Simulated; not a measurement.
GaN:
Space group P4₂/mnm (No. 136); a = b = 5.4705 Å, c = 3.1833 Å, α = β = γ = 90.00°

```tsv
atom	site	symmetry	x	y	z
Ga	4g	m.2m	0.1794	0.1794	0.5000
N	4f	m.2m	0.3175	0.3175	0.0000
```

Relaxed with PBEsol.

Q: Decompose the optical modes at the zone centre into irreducible representations, and say which are infrared and Raman allowed.

A: Point group 4/mmm: Γ_opt = 2A1g + 2A2g + A2u + 2B1g + 2B1u + 2B2g + 2Eg + 3Eu. Infrared: A2u, Eu. Raman: A1g, B1g, B2g, Eg.

Q: Assign frequencies (DFPT, plane-wave PAW PBEsol; without the LO–TO term).

A: B1g 77, Eg 125, B1u 190, A2g 219, A1g 229, Eu 281, B2g 346, B1g 386, Eu 483, A2g 571, Eg 601, A2u 605, Eu 626, B1u 644, A1g 656, B2g 729 cm⁻¹.

Subscripts of B labels follow the axes of the standard setting.

Space group P4_2/mnm. The start of the workflow was typed in or built on a structure type; neither database checked (COD, Materials Project) lists it. It is not the phase usual at ambient conditions (space group No. 186, 216). The PBEsol relaxation kept the symmetry of its start; phonons on a q-mesh show no instability.

Potentials: the earlier of the program's two PAW sets. The files were generated under PBE; for other functionals the program regenerates the frozen cores, and for LDA and PBEsol the local potential too.
